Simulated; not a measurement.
Al₄C₃:
Space group R-3m, hexagonal axes (No. 166); a = b = 3.337 Å, c = 24.948 Å, α = β = 90.00°, γ = 120.00°

```json
[
 {"atom": "Al", "site": "6c", "symmetry": "3m", "x": "0.0000", "y": "0.0000", "z": "0.1301"},
 {"atom": "Al", "site": "6c", "symmetry": "3m", "x": "0.0000", "y": "0.0000", "z": "0.2935"},
 {"atom": "C", "site": "6c", "symmetry": "3m", "x": "0.0000", "y": "0.0000", "z": "0.2167"},
 {"atom": "C", "site": "3a", "symmetry": "-3m", "x": "0.0000", "y": "0.0000", "z": "0.0000"}
]
```
(The calculation used a cell of 7 atoms; values per cell refer to that cell.)

Relaxed at zero pressure with r²SCAN (plane waves, PAW).

Problem. The volume is raised by 6 % and shape and atoms relax at that volume. What pressure results, and how do the axes share the change?

Solution. -8.9 GPa; a 1.9 %, b 1.9 %, c 2.0 %; the energy rises by 20 meV/atom.

Problem. The gap sampled on the k-mesh is 1.71 eV before. And after?

Solution. 1.72 eV.

Problem. Give the new structure.

Solution. 
Space group R-3m, hexagonal axes (No. 166); a = 3.4012 Å, b = 3.4012 Å, c = 25.4577 Å, α = 90.00°, β = 90.00°, γ = 120.00°

```json
[
 {"atom": "Al", "site": "6c", "symmetry": "3m", "x": "0.0000", "y": "0.0000", "z": "0.1302"},
 {"atom": "Al", "site": "6c", "symmetry": "3m", "x": "0.0000", "y": "0.0000", "z": "0.2933"},
 {"atom": "C", "site": "6c", "symmetry": "3m", "x": "0.0000", "y": "0.0000", "z": "0.2168"},
 {"atom": "C", "site": "3a", "symmetry": "-3m", "x": "0.0000", "y": "0.0000", "z": "0.0000"}
]
```

The phase is kept; no other phase was compared at this pressure.

The workflow started from a Materials Project entry (that database holds measured and hypothetical structures alike); the Crystallography Open Database files this formula in space group No. 166, but the cells were not matched. Its standing as an ambient phase is unchecked. The r²SCAN relaxation kept the symmetry of its start; whether a distortion lowers the energy is not shown.

Potentials: the later of the program's two PAW sets.
